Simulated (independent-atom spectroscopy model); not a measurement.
## X-ray reflectivity of WS₂ / WO₃ / GaN

Simulated: specular X-ray reflectivity by Parratt recursion with Névot-Croce roughness and Henke factors; no beam divergence or background; θ is the grazing angle of incidence, not 2θ. Photon energy 6930.3 eV; layers from the top.

```
layer  density (g/cm³)  thickness (nm)  roughness of its top (nm)
  WS₂             7.22            16.4                       0.79
  WO₃             6.82            3.27                       0.35
  GaN             6.15       substrate                       0.69
```

```csv
θ (°),log₁₀ R
0.1,-0.02
0.15,-0.03
0.2,-0.04
0.25,-0.06
0.3,-0.08
0.35,-0.12
0.4,-0.30
0.45,-0.70
0.5,-1.26
0.55,-1.51
0.6,-1.62
0.65,-1.86
0.7,-2.17
0.75,-2.37
0.8,-2.44
0.85,-2.54
0.9,-2.71
0.95,-2.92
1,-3.09
1.05,-3.20
1.1,-3.29
1.15,-3.39
1.2,-3.50
1.25,-3.66
1.3,-3.86
1.35,-4.03
1.4,-4.08
1.45,-4.08
1.5,-4.16
1.55,-4.37
1.6,-4.68
1.65,-4.86
1.7,-4.77
1.75,-4.72
1.8,-4.82
1.85,-5.11
1.9,-5.56
1.95,-5.67
2,-5.44
2.05,-5.37
```

The reflectivity stays below one half from 0.4° on. Away from its ends the grid shows 2 minima deeper than 0.02 in log₁₀ R, and log₁₀ R is -5.4 at 2.05°.
